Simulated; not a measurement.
A starting guess for TaSnO:

```xyz
6
Lattice="3.6551 0.0000 0.0000 0.0000 3.6551 0.0000 0.0000 0.0000 8.3480" Properties=species:S:1:pos:R:3 pbc="T T T"
Ta     0.0000     1.8276     6.1010
Ta     1.8276     0.0000     2.2470
Sn     0.0000     0.0000     0.0000
Sn     1.8276     1.8276     0.0000
O      1.8276     0.0000     5.1970
O      0.0000     1.8276     3.1510
```

Problem. What pressure and largest force component does the unnamed program at the PBEsol level (PAW) find here?

Solution. -8.9 GPa and 2.17 eV/Å.

Problem. Cell and atoms are relaxed under the start's symmetry. What changes?

Solution. The volume shrinks by 5.4 % and the energy changes by -746 meV/atom; space group P4/nmm. Structure at the end of this first relaxation, on a coarse k-mesh:
```xyz
6
Lattice="4.0026 0.0000 0.0000 0.0000 4.0026 0.0000 0.0000 0.0000 6.5848" Properties=species:S:1:pos:R:3 pbc="T T T"
Ta     0.0000     2.0013     4.4364
Ta     2.0013     0.0000     2.1484
Sn     0.0000     0.0000     0.0000
Sn     2.0013     2.0013     0.0000
O      2.0013     0.0000     4.0003
O      0.0000     2.0013     2.5846
```

The start of the workflow was typed in or built on a structure type; neither database checked (COD, Materials Project) lists it. Whether it is the stable phase at ambient conditions was not checked. Symmetry was held in the PBEsol relaxation; whether a distortion lowers the energy is not shown. No spin polarisation was allowed. Spin–orbit coupling is left out wherever it is not named.

Potentials: the earlier of the program's two PAW sets. The files were generated under PBE; for other functionals the program regenerates the frozen cores, and for LDA and PBEsol the local potential too.
